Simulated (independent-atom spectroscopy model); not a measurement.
Calculated for a thin film: kinematic factor at the mean atomic weight, Rutherford cross section in the laboratory frame with L'Ecuyer screening, area = atoms × cross section. Energy loss, isotope splitting and nuclear resonances are left out, resolution is ideal, and atoms about as light as the ion give no peak. Conditions: 0.1 MeV ¹H ions, scattering angle 120°.

Q: Which composition gives this spectrum?

| energy (keV) | relative intensity |
| --- | --- |
| 82.8 | 15.0 |
| 92.6 | 13.9 |
| 95.0 | 29.6 |
| 97.6 | 100.0 |

In this model the signal per atom, relative to the largest, is 0.0249 for the peak at 82.8, 0.139 for the peak at 92.6, 0.296 for the peak at 95.0, 1.00 for the peak at 97.6.

A. K₂NiIO₁₂
B. K₂NiI₂O₅
C. KNiIO₆
D. K₂Ni₃IO₅

A: C. Assignments: 82.8 O, 92.6 K, 95.0 Ni, 97.6 I. Intensity over signal per atom gives O 15.0/0.0249 ≈ 600, K 13.9/0.139 ≈ 100, Ni 29.6/0.296 ≈ 100, I 100.0/1.00 ≈ 100, in the ratio 6 : 1 : 1 : 1.
